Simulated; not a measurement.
An input:

Input:
```yaml
crystal:
  lattice:
    - [0.0, 3.775964011, 3.775964011]
    - [3.775964011, 0.0, 3.775964011]
    - [3.775964011, 3.775964011, 0.0]
  atoms:
    - { symbol: Na, position: [0.5, 0.5, 0.5] }
    - { symbol: Na, position: [0.75, 0.75, 0.75] }
kpoints:
  mp_grid: { grid: [10, 10, 10] }
basis: { xc_grid: 2 }
hamiltonian:
  xc: pbe
  pseudopotentials: { kind: paw }
scf:
  occupations: { method: gaussian, width: 0.1 }
relax:
  f_tol: 0.01
  max_steps: 60
  cell: { stress_tol: 0.004 }
output: { eigenvalues: true }
```

Question: How many symmetry operations and irreducible k-points will the run report?

Answer: 48 operations, 47 of 1000 k-points.

Question: With a cutoff of 420 eV, how many plane waves at Γ?

Answer: 2085.

It took very roughly 10 core-seconds on shared server cores.

Space group Fd-3m (diamond). The start of the workflow was typed in or built on a structure type; neither database checked (COD, Materials Project) lists it. It is not the phase usual at ambient conditions (space group No. 229). The PBE relaxation kept the symmetry of its start; whether a distortion lowers the energy is not shown.

Potentials: the later of the program's two PAW sets.

The program is a plane-wave DFT code.
